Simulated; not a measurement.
A starting guess for C:

```
CELL_PARAMETERS angstrom
      0.00000     4.79201     4.79201
      4.79201     0.00000     4.79201
      4.79201     4.79201     0.00000
ATOMIC_POSITIONS crystal
  C  0.00000 0.00000 0.00000
  C  0.25000 0.25000 0.25000
  C  0.08855 0.08855 0.08855
  C  0.16145 0.16145 0.16145
  C  0.73434 0.08855 0.08855
  C  0.51566 0.16145 0.16145
  C  0.08855 0.73434 0.08855
  C  0.16145 0.51566 0.16145
  C  0.08855 0.08855 0.73434
  C  0.16145 0.16145 0.51566
```

Task: What pressure and largest force component does PBE in a plane-wave PAW code find here?

Result: 1.0 GPa and 0.40 eV/Å.

Task: Cell and atoms are relaxed under the start's symmetry. What changes?

Result: The volume grows by 1.6 % and the energy changes by -2 meV/atom; space group Fd-3m. Structure at the end of this relaxation, on a 5×5×5 k-mesh:
```
CELL_PARAMETERS angstrom
      0.00000     4.81704     4.81704
      4.81704     0.00000     4.81704
      4.81704     4.81704     0.00000
ATOMIC_POSITIONS crystal
  C  0.00000 0.00000 0.00000
  C  0.25000 0.25000 0.25000
  C  0.08881 0.08881 0.08881
  C  0.16119 0.16119 0.16119
  C  0.73356 0.08881 0.08881
  C  0.51644 0.16119 0.16119
  C  0.08881 0.73356 0.08881
  C  0.16119 0.51644 0.16119
  C  0.08881 0.08881 0.73356
  C  0.16119 0.16119 0.51644
```

This is a hypothetical carbon built by geometry, not diamond itself: a C≡C unit is inserted into each bond of the diamond network, in the same space group. The cell was relaxed with PBE under the symmetry of its start; whether a distortion lowers the energy is not shown.

Potentials: the earlier of the program's two PAW sets.
